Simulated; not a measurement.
Structure search for LuHfO

Method: DFT PBE, scalar-relativistic, plane waves, PAW. Settings: cutoff 420 eV, Γ-centred meshes spaced at most about 0.3 Å⁻¹, and about 0.25 Å⁻¹ or finer for metals (2π included), Gaussian smearing. No spin polarisation.

Formation energies are uncorrected and refer to the elements' standard structures at the same level (O₂ as a molecule).

These are static total energies at zero pressure. Only the structures computed here compete, so a lower one can exist. These runs have no spin–orbit coupling, which can matter for Hf. In P4/mmm, P-6m2 at 21.8 Å³/atom, P-6m2 at 19.9 Å³/atom an odd number of electrons in the primitive cell allows no gap without spin; a larger cell or a magnetic state could open one. A magnetic state wasn't ruled out in cells without spin, among them P4/mmm, P-6m2 at 21.8 Å³/atom, P-6m2 at 19.9 Å³/atom.

Invented guesses were relaxed alike, and ends that match in structure were merged. ΔE counts from the first row. Coordination counts O atoms around Hf and Lu (those within 1.25 times the shortest such distance or 1.15 times the sum of covalent radii, 1.27 where that leaves under three; a plus sign parts nearer from farther groups; the shortest distance is added where it exceeds 1.18 times the sum of covalent radii). The ends were matched against large subsets of the Crystallography Open Database and the Materials Project, so a missing match doesn't prove that a structure is unreported.

| # | reached from | type and space group | atoms | Å³/atom | coordination | ΔE (meV/atom) | gap on mesh (eV) | in databases |
| --- | --- | --- | --- | --- | --- | --- | --- | --- |
| 1 | DyCoC type (P4/mmm) | P4/mmm (No. 123) | 3 | 16.7 | Lu 4, Hf 2 | 0 | 0.00 | no match |
| 2 | SrZnGe type (P-6m2) | P-6m2 (No. 187) | 3 | 21.8 | Lu 6 from 3.7 Å, Hf 3 | 476 | 0.00 | no match |
| 3 | HfSiS type (P4/nmm) | P4/nmm (No. 129) | 6 | 19.7 | Lu 1+4, Hf 4 from 4.1 Å | 622 | 0.00 | no match |
| 4 | BaAlSn type (P-6m2) | P-6m2 (No. 187) | 3 | 19.9 | Lu 6 from 3.2 Å, Hf 6 from 3.2 Å | 2662 | 0.00 | no match |
| 5 | CaZnPb type (P6_3/mmc) | P6_3/mmc (No. 194) | 6 | 19.9 | Lu 6 from 3.2 Å, Hf 6 from 3.2 Å | 2693 | 0.00 | no match |

The lowest: Space group P4/mmm (No. 123), tetragonal, a = 3.384 Å, c = 4.385 Å. Lu has 4 O at 2.39 Å, 8 Hf at 3.25 Å and 4 Lu at 3.38 Å; Hf is surrounded by 2 O at 2.19 Å, 8 Lu at 3.25 Å and 4 Hf at 3.38 Å; O is surrounded by 2 Hf at 2.19 Å and 4 Lu at 2.39 Å. Its energy over the elements is −1.69 eV/atom. Whether it is stable depends on the other phases of the system, which aren't compared here. An observed structure of this formula, if there is one, may be missing.

```cif
data_structure
_symmetry_space_group_name_H-M 'P 1'
_symmetry_Int_Tables_number 1
_cell_length_a 3.3839
_cell_length_b 3.3839
_cell_length_c 4.3851
_cell_angle_alpha 90.000
_cell_angle_beta 90.000
_cell_angle_gamma 90.000
_cell_volume 50.21
loop_
_atom_site_label
_atom_site_type_symbol
_atom_site_fract_x
_atom_site_fract_y
_atom_site_fract_z
_atom_site_occupancy
Lu1 Lu 0.00000 0.00000 0.00000 1
Hf1 Hf 0.50000 0.50000 0.50000 1
O1 O 0.50000 0.50000 0.00000 1
```

The second: Space group P-6m2 (No. 187), hexagonal, a = 3.525 Å, c = 6.088 Å. Lu has 6 Lu at 3.52 Å, 6 O at 3.66 Å and 6 Hf at 3.66 Å; Hf is surrounded by 3 O at 2.03 Å, 6 Hf at 3.52 Å and 6 Lu at 3.66 Å; O has 3 Hf at 2.03 Å, 6 O at 3.52 Å and 6 Lu at 3.66 Å. Counting O atoms around Hf and Lu, the first has Lu 4, Hf 2 and the second has Lu 6 from 3.7 Å, Hf 3. Cells relaxed within their symmetry can be saddle points. Some candidate types were left out of the draw beforehand, so a known form may be missing.
